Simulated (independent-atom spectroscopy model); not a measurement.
## X-ray reflectivity of PbS / SiC

Model calculation of the specular X-ray reflectivity by Parratt recursion with Névot-Croce roughness and Henke factors; no beam divergence or background; θ is the grazing angle of incidence, not 2θ. Photon energy 8047.8 eV; layers from the top.

```csv
layer,density (g/cm³),thickness (nm),roughness of its top (nm)
PbS,7.52,2.28,0.5
SiC,3.21,substrate,0.37
```

(θ (°), log₁₀ R): (0.100, -0.02), (0.150, -0.04), (0.200, -0.06), (0.250, -0.11), (0.300, -0.81), (0.350, -1.13), (0.400, -1.36), (0.450, -1.53), (0.500, -1.68), (0.550, -1.82), (0.600, -1.94), (0.650, -2.05), (0.700, -2.17), (0.750, -2.27), (0.800, -2.38), (0.850, -2.48), (0.900, -2.58), (0.950, -2.69), (1.000, -2.79), (1.050, -2.90), (1.100, -3.01), (1.150, -3.12), (1.200, -3.23), (1.250, -3.35), (1.300, -3.47), (1.350, -3.59), (1.400, -3.72), (1.450, -3.86), (1.500, -4.00), (1.550, -4.16), (1.600, -4.32), (1.650, -4.49), (1.700, -4.68), (1.750, -4.89), (1.800, -5.12), (1.850, -5.38), (1.900, -5.67), (1.950, -5.96), (2.000, -6.18), (2.050, -6.20)

The reflectivity stays below one half from 0.3° on. Away from its ends the grid shows no minima deeper than 0.02 in log₁₀ R, and log₁₀ R is -6.2 at 2.05°.
